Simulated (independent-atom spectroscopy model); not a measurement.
Simulated: angle-resolved photoelectron peak ratio of a uniform film on a substrate, with effective attenuation lengths from TPP-2M inelastic mean free paths (nominal band gaps) corrected for elastic scattering by the single-scattering albedo, Dirac-Hartree-Slater cross sections, magic-angle geometry in the dipole approximation. Angles are from the surface normal. Film La (5.57 g/cm³) on SiC (3.21 g/cm³), photon energy 9251.7 eV, peaks La 2p3/2 (film) and Si 1s (substrate).

Attenuation lengths: 5.37 nm for the film peak in the film, 9.79 nm for the substrate peak in the film and 11.2 nm in the substrate.

Q: The model is R = R∞·[1 − exp(−d/(L_f cos θ))]/exp(−d/(L_s cos θ)), with L_f and L_s the lengths of the film and substrate peaks in the film, and R∞ = 2.764 the ratio of the two bulk signals. How thick is the film?

| emission angle (°) | film/substrate ratio |
| --- | --- |
| 0 | 1.89 |
| 10 | 1.92 |
| 20 | 2.02 |
| 30 | 2.21 |
| 40 | 2.52 |
| 45 | 2.76 |
| 50 | 3.07 |
| 55 | 3.50 |

A: d = 3.5 nm. At normal emission 1 − exp(−d/L_f) = 0.479 and exp(−d/L_s) = 0.699, which gives R ≈ 1.89.
